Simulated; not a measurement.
NaCl (CsCl type, space group No. 221) at seven volumes, LDA in a plane-wave PAW code, scaled uniformly. One row is withheld.

```
V (Å³/atom)  P (GPa)  gap on the k-mesh (eV)
-----------  -------  ----------------------
17.398          4.10                    4.40
17.971          2.49                    4.26
18.545             ?                       ?
19.118         -0.01                    4.01
19.692         -0.97                    3.89
20.265         -1.78                    3.79
20.839         -2.46                    3.70
```

**Question.** Fit the shown pressures and predict the withheld one.

**Answer.** P = (3/2)B₀(x^(7/2) − x^(5/2))[1 + (3/4)(B′ − 4)(x − 1)] with x = (V₀/V)^(2/3). Least squares on the six rows gives V₀ = 19.113 Å³/atom, B₀ = 34.9 GPa, B′ = 4.73. At V = 18.545, x = 1.0203 and P = 1.13 GPa. The run itself gave 1.13 GPa.

**Question.** Do the same for the gap.

**Answer.** A parabola in y = ln(V/V₀) gives E_g = 4.01 + (-3.9)y + (3)y² eV; at y = -0.0302 that is 4.13 eV. The run gave 4.13 eV.

Space group Pm-3m (CsCl type). This is a known high-pressure phase of the composition, relaxed here at zero pressure and then scaled in volume, all without temperature. Symmetry was held in the LDA relaxation. At this level the phase is dynamically unstable at its relaxed volume (imaginary phonons).

Potentials: the later of the program's two PAW sets.
